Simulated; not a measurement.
Space group P6₄22 (No. 181); a = 3.429 Å, b = 3.429 Å, c = 7.403 Å, α = 90.00°, β = 90.00°, γ = 120.00°

| atom | site | symmetry | x | y | z |
|---|---|---|---|---|---|
| B | 3c | 222 | 0.5000 | 0.0000 | 0.0000 |
| As | 3d | 222 | 0.5000 | 0.0000 | 0.5000 |

**Question.** List the spots of the zero-order Laue zone for the beam along [111].

**Answer.** one of each Friedel pair, out to 0.98 1/Å (kinematic intensities, thin crystal, no double diffraction; above 0.5 % of the strongest):

| hkl | g (1/Å) | d (Å) | I (%) |
|---|---|---|---|
| 1 -1 0 | 0.337 | 2.970 | 46 |
| 1 0 -1 | 0.363 | 2.756 | 38 |
| 0 1 -1 | 0.363 | 2.756 | 38 |
| 2 -1 -1 | 0.599 | 1.670 | 18 |
| 1 -2 1 | 0.599 | 1.670 | 18 |
| 1 1 -2 | 0.643 | 1.556 | 50 |
| 2 -2 0 | 0.673 | 1.485 | 100 |
| 3 -2 -1 | 0.901 | 1.110 | 8.3 |
| 2 -3 1 | 0.901 | 1.110 | 8.3 |
| 3 -1 -2 | 0.931 | 1.074 | 20 |
| 1 -3 2 | 0.931 | 1.074 | 20 |
| 2 1 -3 | 0.979 | 1.022 | 1.8 |
| 1 2 -3 | 0.979 | 1.022 | 1.8 |

The structure was relaxed: PBEsol, not spin-polarised, no dispersion term. These elements were put into this structure type; it need not be a real phase. Worked out with spglib and pymatgen to 0.01 Å.
